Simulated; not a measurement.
hypothetical NbAs (CsCl type)

```xyz
2
Lattice="3.2178 0.0000 0.0000 0.0000 3.2178 0.0000 0.0000 0.0000 3.2178" Properties=species:S:1:pos:R:3 pbc="T T T"
Nb     0.0000     0.0000     0.0000
As     1.6089     1.6089     1.6089
```

The slice is a {100} plane (indices of the conventional cell) through the point (0.500, 0.500, 0.500) (fractional), spanned by u = [100] and v = [010] in vectors of this cell: u (3.22 Å) and v (3.22 Å, at 90° to u). It covers one period; positions are fractions (u, v).

The numbers are results of PBE (plane waves to 420 eV, PAW, scalar-relativistic), not measurements. k mesh 14×14×14. Inside the PAW spheres the values are not all-electron values, and peaks at nuclei hang on which shells count as valence. NbAs is run without spin polarisation. NbAs was placed on the CsCl prototype; in this space group it isn't among the measured cells at hand, so it is a hypothetical phase, unless it forms under other conditions. NbAs was relaxed with its symmetry unable to fall.

### Question
Sketch the electron localisation function (ELF) on this plane as a map.

### Answer
```
|xxxxxx447799886633110011336688997744xxxx|
|xxxxxx668899887744110011447788998866xxxx|
|xx44668899998877441100114477889999886644|
|7777889999998866441111114466889999998877|
|8899999999998866332211223366889999999999|
|8888888888887755332222223355778888888888|
|6666777766665544333333333344556666777766|
|3333444444333333333333333333333344444433|
|1111111111222233334444443333222211111111|
|0000000011112233334444443333221111000000|
|1111111111222233334444443333222211111111|
|3333444444333333333333333333333344444433|
|6666777766665544333333333344556666777766|
|8888888888887755332222223355778888888888|
|8899999999998866332211223366889999999999|
|7777889999998866441111114466889999998877|
|xx44668899998877441100114477889999886644|
|xxxxxx668899887744110011447788998866xxxx|
|xxxxxx447799886633110011336688997744xxxx|
|xxxxxxxx77888866331100113366888877xxxxxx|
```
Scale: ten equal steps from 0.18 (start of '0') to 0.64 (end of '9'), in the order '0123456789'. Values: electron localisation function (ELF). The map has 20 points along u (two characters each, u = 0 at the left) and 20 along v (v = 0 in the bottom row). Points within 0.5 Å of a nucleus are blanked (x), as the pseudised field means little there.
